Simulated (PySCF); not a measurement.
# GaO (SMILES [O]=[Ga], multiplicity 2): properties at several levels of theory

**Molecular properties.** Dipole moment: 3.78 D (B3LYP/def2-TZVPD, PySCF) [1]. Dipole moment: 3.79 D (B3LYP/def2-TZVPD, PySCF) [2]. Dipole moment: 4.27 D (M06-2X/def2-TZVPD, PySCF) [2]. Dipole moment: 3.70 D (PBE/def2-TZVPD, PySCF) [1]. Dipole moment: 3.69 D (ωB97X/def2-TZVPD, PySCF) [1]. Mean static polarisability: 41.6 bohr³ (B3LYP/def2-TZVPD, PySCF) [2]. Mean static polarisability: 41.4 bohr³ (B3LYP/def2-TZVPD, PySCF) [1]. Mean static polarisability: 38.7 bohr³ (M06-2X/def2-TZVPD, PySCF) [2]. Mean static polarisability: 39.5 bohr³ (PBE/def2-TZVPD, PySCF) [1]. Mean static polarisability: 44.2 bohr³ (ωB97X/def2-TZVPD, PySCF) [1].

[1] gas phase, geometry PBE0-D3(BJ)/def2-TZVPD. [2] gas phase, geometry PBE-D3(BJ)/def2-TZVPD.

Read each number with its level of theory.
